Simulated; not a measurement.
According to DFT-PBEsol with PAW potentials, C in the orthorhombic phase (Imma; C on 8g, C on 8h) relaxes to a = 4.876 Å, b = 7.811 Å, c = 3.215 Å. C on 8g has 3 nearest neighbours from 1.38 Å (trigonal planar); C on 8h has 3 nearest neighbours from 1.40 Å (trigonal planar).

Electronic character: no gap, with almost no states at the Fermi level (zero-gap or semimetallic). HSE06 on the same cell gives 0.29 eV (a hybrid on a coarse mesh can open a false gap in a semimetal).

The bulk modulus is 136 GPa. The highest mode at Γ lies at 1464 cm^-1.

The start of the workflow was typed in or built on a structure type; neither database checked (COD, Materials Project) lists it. It is not the phase usual at ambient conditions (space group No. 194, 227). The PBEsol relaxation kept the symmetry of its start; of distortions, only those at the zone centre were tested. As this level gives no gap, phonon frequencies hold no LO–TO term and depend on the k-mesh and smearing (Fermi–Dirac, 0.1 eV here).

Potentials: the earlier of the program's two PAW sets. The files were generated under PBE; for other functionals the program regenerates the frozen cores, and for LDA and PBEsol the local potential too.
